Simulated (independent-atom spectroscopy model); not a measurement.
**X-ray reflectivity of SrTiO₃ / ZnSe / Ru / Ni / InP**

Model calculation of the specular X-ray reflectivity by Parratt recursion with Névot-Croce roughness and Henke factors; no beam divergence or background; θ is the grazing angle of incidence, not 2θ. Photon energy 8047.8 eV; layers from the top.

| layer | density (g/cm³) | thickness (nm) | roughness of its top (nm) |
| --- | --- | --- | --- |
| SrTiO₃ | 5.06 | 3.27 | 0.69 |
| ZnSe | 4.85 | 12.6 | 0.28 |
| Ru | 12.29 | 4.44 | 0.56 |
| Ni | 7.72 | 4.1 | 0.16 |
| InP | 4.81 | substrate | 0.54 |

```
θ (°)  log₁₀ R
 0.09    -0.01
 0.13    -0.02
 0.17    -0.02
 0.21    -0.03
 0.25    -0.05
 0.29    -0.08
 0.33    -0.22
 0.37    -0.59
 0.41    -0.35
 0.45    -0.45
 0.49    -0.82
 0.53    -1.31
 0.57    -1.27
 0.61    -1.22
 0.65    -1.33
 0.69    -1.62
 0.73    -2.07
 0.77    -2.31
 0.81    -2.05
 0.85    -1.95
 0.89    -2.10
 0.93    -2.51
 0.97    -3.34
 1.01    -3.46
 1.05    -3.22
 1.09    -3.53
 1.13    -4.56
 1.17    -3.60
 1.21    -3.25
 1.25    -3.26
 1.29    -3.49
 1.33    -3.59
 1.37    -3.42
 1.41    -3.31
 1.45    -3.36
 1.49    -3.56
 1.53    -3.81
 1.57    -3.91
 1.61    -3.81
 1.65    -3.75
 1.69    -3.81
 1.73    -4.00
 1.77    -4.29
 1.81    -4.40
 1.85    -4.28
 1.89    -4.25
 1.93    -4.44
 1.97    -4.91
 2.01    -5.34
 2.05    -4.92
 2.09    -4.72
 2.13    -4.79
 2.17    -4.98
 2.21    -4.97
 2.25    -4.76
 2.29    -4.63
 2.33    -4.63
 2.37    -4.72
 2.41    -4.83
 2.45    -4.89
```

The reflectivity stays below one half from 0.37° on. Away from its ends the grid shows 10 minima deeper than 0.02 in log₁₀ R, and log₁₀ R is -4.9 at 2.45°.
